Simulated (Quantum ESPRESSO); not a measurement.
Field gradients of Na$_{2}$MoO$_{4}$ from a PBE PAW density (pw.x of a modified build of Quantum ESPRESSO, JTH datasets) with the all-electron reconstruction of Petrilli and co-workers, 30 Ha, k-mesh 5×5×5 through Γ:

```
MoNa2O4
1.0
    0.00000     4.47048     4.60595
    4.47048     0.00000     4.60595
    4.47048     4.47048     0.00000
Na Mo O
4 2 8
Direct
  0.62500   0.62500   0.62500
  0.12500   0.62500   0.62500
  0.62500   0.62500   0.12500
  0.62500   0.12500   0.62500
  0.00000   0.00000   0.00000
  0.25000   0.25000   0.25000
  0.36297   0.36297   0.36497
  0.34091   0.88503   0.88703
  0.36297   0.36297   0.90909
  0.88503   0.34091   0.88703
  0.90909   0.36497   0.36297
  0.88703   0.88703   0.88503
  0.36497   0.90909   0.36297
  0.88703   0.88703   0.34091
```
The cell was made here from a computed Materials Project entry: strained by +2 % along the cube axis and by -1 % across it, atoms relaxed (PBE without dispersion, pw.x of Quantum ESPRESSO, symmetry kept). The parent is Na2MoO4 in Fd-3m; whether this form has been observed was not checked. Stability against distortions was not tested. The run has no spin polarisation.

Vzz is the sum of three terms, each taken along its main axis: the smooth valence density, the ions (nucleus and frozen core) with the augmentation charges of all other spheres, and the all-electron minus smooth density in the atom's own sphere. The split hangs on the datasets.  Cores are frozen. Against all-electron runs on small test molecules, this scheme's |Vzz| missed by +6 % on Mo, −2 to +6 % on O. Na had no test against all-electron runs.

```json
[
 {"site": "Na (atoms 1, 2, 3, 4)", "smooth valence density": "0.073", "ions and other spheres": "-0.061", "own sphere": "(withheld)", "Vzz (a.u.)": "(withheld)"},
 {"site": "Mo (atoms 5, 6)", "smooth valence density": "-0.012", "ions and other spheres": "0.012", "own sphere": "(withheld)", "Vzz (a.u.)": "(withheld)"},
 {"site": "O (atoms 7, 8, 9, 10, 11, 12, …)", "smooth valence density": "-0.380", "ions and other spheres": "0.464", "own sphere": "(withheld)", "Vzz (a.u.)": "(withheld)"}
]
```

Task: Complete the blanks.

Result: 
- Na (atoms 1, 2, 3, 4), own sphere: 0.099
- Na (atoms 1, 2, 3, 4), Vzz (a.u.): 0.111
- Mo (atoms 5, 6), own sphere: -0.168
- Mo (atoms 5, 6), Vzz (a.u.): -0.168
- O (atoms 7, 8, 9, 10, 11, 12, …), own sphere: 0.147
- O (atoms 7, 8, 9, 10, 11, 12, …), Vzz (a.u.): 0.231
